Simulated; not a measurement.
Relaxed-ion elastic tensor of SiC (zinc blende, space group No. 216) in GPa (Voigt order), DFT-PBEsol with PAW potentials; density 3.22 g/cm³, 10.34 Å³ per atom.

```
390  138  138  0.0  0.0  0.0
138  390  138  0.0  0.0  0.0
138  138  390  0.0  0.0  0.0
0.0  0.0  0.0  243  0.0  0.0
0.0  0.0  0.0  0.0  243  0.0
0.0  0.0  0.0  0.0  0.0  243
```

Q: Is the crystal mechanically stable?

A: Yes: the smallest eigenvalue of C is 243 GPa.

Q: Work out the Voigt, Reuss and Hill averages.

A: K_V = 222, K_R = 222, K_H = 222; G_V = 196, G_R = 177, G_H = 187 GPa.

Q: Give Young's modulus, Poisson's ratio, Pugh's ratio and the universal anisotropy index.

A: E = 9KG/(3K + G) = 438 GPa; ν = 0.17; K/G = 1.19 (brittle by the Pugh limit of 1.75); A_U = 5G_V/G_R + K_V/K_R − 6 = 0.54.

Q: Estimate the sound speeds and the Debye temperature.

A: v_l = √((K + 4G/3)/ρ) = 12100 m/s, v_t = √(G/ρ) = 7620 m/s, mean 8380 m/s; Θ = (h/k)(3n/4πV)^(1/3) v_m = 1150 K.

Q: Give the Zener ratio and Young's modulus along [100], [110] and [111].

A: A = 2C44/(C11 − C12) = 1.93; 1/E = S11 − 2(S11 − S12 − S44/2)Γ with Γ = 0, 1/4, 1/3 gives 318, 457, 534 GPa.

Space group F-43m (zinc blende). The cell was relaxed with PBEsol under the symmetry of its start.

Potentials: the earlier of the program's two PAW sets. The files were generated under PBE; for other functionals the program regenerates the frozen cores, and for LDA and PBEsol the local potential too.
